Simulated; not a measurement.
Input file for the program:

Input:
```yaml
crystal:
  lattice:
    - [2.7756280883, 0.0, 0.0]
    - [-1.3878140442, 2.403764436, 0.0]
    - [0.0, 0.0, 8.9565977317]
  atoms:
    - { symbol: Re, position: [0.0, 0.0, 0.0] }
    - { symbol: Re, position: [0.0, 0.0, 0.5] }
    - { symbol: Re, position: [0.3333333333, 0.6666666667, 0.25] }
    - { symbol: Re, position: [0.6666666667, 0.3333333333, 0.75] }
kpoints:
  mp_grid: { grid: [17, 17, 5] }
  band_path:
    path:
      - [[0.0, 0.0, 0.0], [0.5, 0.0, 0.0], [0.3333333333, 0.3333333333, 0.0], [0.0, 0.0, 0.0], [0.0, 0.0, 0.5], [0.5, 0.0, 0.5], [0.3333333333, 0.3333333333, 0.5], [0.0, 0.0, 0.5]]  # Γ-M-K-Γ-A-L-H-A
      - [[0.5, 0.0, 0.5], [0.5, 0.0, 0.0]]  # L-M
      - [[0.3333333333, 0.3333333333, 0.5], [0.3333333333, 0.3333333333, 0.0]]  # H-K
    npoints: 12
basis: { xc_grid: 2 }
hamiltonian:
  xc: pbe
  pseudopotentials: { kind: paw }
scf:
  n_extra_bands: 8
  convergence: { dr2_threshold: 0.0000000001 }
  occupations: { method: gaussian, width: 0.1 }
checkpoint: { write: metal.run }
output:
  forces: true
  stress: true
  eigenvalues: true
  cutoff_correction: 700 eV
  dos:
    e_range: [-15.0, 12.0]
    de: 0.05
    nscf_kmesh: { grid: [26, 26, 7] }
    projected: { site_lists: { cell: [Re] } }
```

Output (shortened):

```
Pseudopotential: Re, paw, valence charge 15
Functional definition: PBE
Crystal: 4 atoms, lattice volume = 59.758 Å³
Basis set: ecut = 420 eV, 1169 PW (Γ), exchange–correlation on 40×40×120 points (8 copies of the dense FFT grid, shifted against one another)
Bands: 38, of which v1, the nominal top of the filled ones, is band 30 counted from 1 (29 counted from 0)
Symmetry: 24 space group operations
Space group: P63/mmc (ITA 194), of the structure as read, at distance tolerance 3.9e-5 Å
k-points: 99 of 1445
SCF iter   1: F=—  HF=-43472.315549 eV  |F-HF|=—  |Δ(HF+E_count)|=         —  Δρ=9.20e-3  dr2=3.37e-2  ethr=1.77e-3  ⟨swp⟩=5.3  Hψ=13232  notcnv=0
preconditioner: auto → Kerker (q_TF=auto, 2.730 Å⁻¹)
SCF iter   2: F=—  HF=-43472.316117 eV  |F-HF|=—  |Δ(HF+E_count)|=   5.68e-4  Δρ=5.04e-3  dr2=9.26e-3  ethr=5.62e-5  ⟨swp⟩=1.6  Hψ=4736  notcnv=0
SCF iter   3: F=—  HF=-43472.316501 eV  |F-HF|=—  |Δ(HF+E_count)|=   3.84e-4  Δρ=5.42e-4  dr2=9.50e-5  ethr=1.54e-5  ⟨swp⟩=2.0  Hψ=4722  notcnv=0
SCF iter   4: F=—  HF=-43472.316576 eV  |F-HF|=—  |Δ(HF+E_count)|=   7.48e-5  Δρ=6.22e-5  dr2=1.72e-6  ethr=1.58e-7  ⟨swp⟩=2.3  Hψ=5299  notcnv=0
SCF iter   5: F=—  HF=-43472.316575 eV  |F-HF|=—  |Δ(HF+E_count)|=   9.98e-7  Δρ=1.64e-5  dr2=1.72e-7  ethr=2.87e-9  ⟨swp⟩=2.7  Hψ=5965  notcnv=0
SCF iter   6: F=—  HF=-43472.316575 eV  |F-HF|=—  |Δ(HF+E_count)|=   2.17e-8  Δρ=2.76e-6  dr2=7.96e-9  ethr=2.86e-10  ⟨swp⟩=2.7  Hψ=5300  notcnv=0
SCF iter   7: F=-43472.316575 eV  HF=-43472.316575 eV  |F-HF|=7.28e-12  |Δ(HF+E_count)|=  3.86e-10  Δρ=4.07e-7  dr2=6.08e-11  ethr=1.00e-12  ⟨swp⟩=6.6  Hψ=16422  notcnv=0
SCF 1 converged in 7 iterations: F = -43472.316575 eV  dr2 = 6.08e-11
NSCF: frozen V_eff on 111 k-points
NSCF: frozen V_eff on 280 k-points
SCF converged after 7 iterations
Free energy (F): -43472.316575 eV
Harris-Foulkes:  -43472.316575 eV  (|F-HF|=7.28e-12)
Internal energy: -43472.304332 eV  (E = F + TS)
E sigma→0 (E₀):  -43472.310454 eV
Entropy (-TS):   -0.012243 eV (-3.061 meV/atom)
Estimated correction to a cutoff of 700 eV: -0.013788 eV
Fermi energy:    23.663474 eV
--- Per-component energies (eV) ---
  E_band       = -309.840863
  E_kinetic    = 2162.282332
  E_local      = -3080.407837  (includes V_loc(G=0)·N_el)
  E_nonlocal   = 193.932469
  E_hartree    = 1101.825863
  E_xc         = -1615.464945
  E_vxc        = -1215.750457  (∫ρ·V_xc dr)
  E_paw        = -34635.757898  (= ΣΔE_a)
  E_vpaw       = -573.548605  (= ΣTr[D̂ρ^β])
  E_aug_tail   = -0.000299  (compensation charges beyond the density's cutoff)
  E_ewald      = -7598.714018
  E_smearing   = -0.012243  (= −TS)
  E_closure    = 0.000000  (closes the sum)
  Σ components = -43472.316575   (vs F -43472.316575, Δ=0.00e0)
  [band-id]    e_kinetic+e_local+e_nonlocal+2·e_hartree+e_vxc+e_vpaw+e_augmentation_tail = -309.840670   (vs E_band -309.840863, Δ=1.93e-4)
--- Forces (eV/Å), atoms counted from 1 ---
  atom   1  Re     0.00000000     0.00000000     0.00000000
  atom   2  Re     0.00000000     0.00000000     0.00000000
  atom   3  Re     0.00000000     0.00000000     0.00000000
  atom   4  Re     0.00000000     0.00000000     0.00000000
  max |Σ_I F_I| component: 1.39e-17 eV/Å
--- Stress (GPa, compression-positive) ---
       -0.000155       0.000000       0.000000
        0.000000      -0.000155       0.000000
        0.000000       0.000000       0.005170
  P = ⅓ Tr σ = 0.0016 GPa (0.016 kbar)
--- Band table (eV; the first three rows and the last of 99) ---
  k-point 0: bands = ["-56.2174", "-56.1775", "-56.1344", "-56.0939", "-18.7051", "-18.1754", "-18.0771", "-17.6917", "-17.6917", "-17.6085", "-17.6085", "-17.6081", "-17.6081", "-17.5236", "-17.5236", "-17.5080", "13.8073", "16.1111", "16.1767", "17.0681", …
  k-point 1: bands = ["-56.2148", "-56.1839", "-56.1279", "-56.0966", "-18.6778", "-18.3149", "-17.9339", "-17.6877", "-17.6877", "-17.6343", "-17.6343", "-17.5823", "-17.5823", "-17.5391", "-17.5278", "-17.5278", "13.9261", "15.4709", "16.6744", "17.0722", …
  k-point 2: bands = ["-56.2073", "-56.1961", "-56.1156", "-56.1042", "-18.5981", "-18.4731", "-17.7658", "-17.6759", "-17.6759", "-17.6575", "-17.6575", "-17.6286", "-17.5586", "-17.5586", "-17.5398", "-17.5398", "14.2717", "14.8092", "16.9643", "17.0615", …
  k-point 98: bands = ["-56.1003", "-56.1002", "-56.0562", "-56.0561", "-18.4398", "-18.4334", "-18.3829", "-18.3313", "-18.2268", "-18.2067", "-18.1514", "-18.1124", "-17.8585", "-17.8446", "-17.8033", "-17.7498", "18.6832", "18.6935", "19.2161", "19.3041", …
```

Cost: around 22 core-seconds (rough) on shared cores.

Space group P6_3/mmc (dhcp (α-La type)). The first step of the workflow began from a Materials Project structure, measured or hypothetical. Its sites differ from those of the usual phase in this space group: another stacking or structure type. The cell was relaxed with PBE under the symmetry of its start; its stability against distortions is not shown here. No spin polarisation was allowed. Scalar-relativistic: spin–orbit coupling is off unless named, which matters more the heavier the elements.

Potentials: the later of the program's two PAW sets.

The program is a plane-wave DFT code.
